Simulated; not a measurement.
The relaxed structure here is a generated cell of FeBiO3: the first start was made by placing the elements on the sites of a structure type, and the end was not matched to a known phase here, so it may be hypothetical. Known forms of FeBiO3 include space group No. 161.

The end point of a relaxation of FeBiO3. Space group R-3c (No. 167). All values below come from PBE (plane waves to 420 eV, PAW, scalar-relativistic).

```cif
data_Bi2Fe2O6
_chemical_formula_sum 'Bi2 Fe2 O6'
_space_group_name_H-M_alt 'P 1'
_space_group_IT_number 1
_cell_length_a 5.42483
_cell_length_b 5.42483
_cell_length_c 5.42483
_cell_angle_alpha 61.937
_cell_angle_beta 61.937
_cell_angle_gamma 61.937
loop_
_space_group_symop_operation_xyz
  'x, y, z'
loop_
_atom_site_label
_atom_site_type_symbol
_atom_site_fract_x
_atom_site_fract_y
_atom_site_fract_z
_atom_site_occupancy
Bi1 Bi 0.25000 0.25000 0.25000 1
Bi2 Bi 0.75000 0.75000 0.75000 1
Fe1 Fe 0.00000 0.00000 0.00000 1
Fe2 Fe 0.50000 0.50000 0.50000 1
O1 O 0.82548 0.67452 0.25000 1
O2 O 0.25000 0.82548 0.67452 1
O3 O 0.67452 0.25000 0.82548 1
O4 O 0.17452 0.32548 0.75000 1
O5 O 0.75000 0.17452 0.32548 1
O6 O 0.32548 0.75000 0.17452 1
```

```json
{
 "volume_per_atom": "11.78 Å³",
 "band_gap": "zero (metallic)",
 "Density of states at the Fermi level": "about 0.52 states/eV/atom (0.05 eV Fermi–Dirac broadening, 10×10×10 k-mesh)",
 "magnetic_moment": "net 0.70 μB/atom, ferromagnetic",
 "shortest_distances": "Fe–O 1.99 Å; Bi–O 2.37 Å; O–O 2.74 Å; Bi–Fe 3.27 Å",
 "k-mesh": "10×10×10"
}
```

Spin state reached: ferromagnetic (net 0.70 μB/atom), from parallel starting moments; other spin orders were not run from this start. The moment on each Fe is about 2.9 μB, well below that of high-spin Fe³⁺, so the volume, the Fe–O distance and the metallic result belong to this reduced-spin ferromagnetic state. Real FeBiO3 is an antiferromagnetic insulator with high-spin Fe³⁺. No Hubbard U is applied. A magnetic insulating state can be missed without it.

The run could not lose the symmetry of its start: the end is stationary, and may be a saddle point rather than a minimum.
